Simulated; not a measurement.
Values for one crystal, relaxed and computed with an electronic-structure code at the PBEsol level (PAW); other levels are named.

| Quantity | Value |
|---|---|
| Volume per atom | 37.00 Å³ |
| Electronic character | metallic (no gap) |
| Pressure derivative B′ | 2.9 |
| Mechanical stability | unstable (C has a negative eigenvalue) |
| Zone-centre stability | no imaginary mode at Γ |
| Highest zone-centre frequency | 118 cm⁻¹ |
| Gap with spin–orbit coupling | none (metallic) |

Task: Which of these materials gives this?
A) Sn3Ge, P-4m2 (Ge on 1a, Sn on 2g, Sn on 1c)
B) GeSe, rock salt
C) SnSe, zinc blende
D) ZnSe, P-6m2 (Zn on 1a, Se on 1f)

Result: C, SnSe, zinc blende

Space group F-43m (zinc blende). The start of the workflow was typed in or built on a structure type; neither database checked (COD, Materials Project) lists it. It is not the phase usual at ambient conditions (space group No. 62). The PBEsol relaxation kept the symmetry of its start. As this level gives no gap, phonon frequencies hold no LO–TO term and depend on the k-mesh and smearing (Fermi–Dirac, 0.1 eV here). Spin–orbit coupling is left out wherever it is not named.

Potentials: the earlier of the program's two PAW sets. The files were generated under PBE; for other functionals the program regenerates the frozen cores, and for LDA and PBEsol the local potential too.
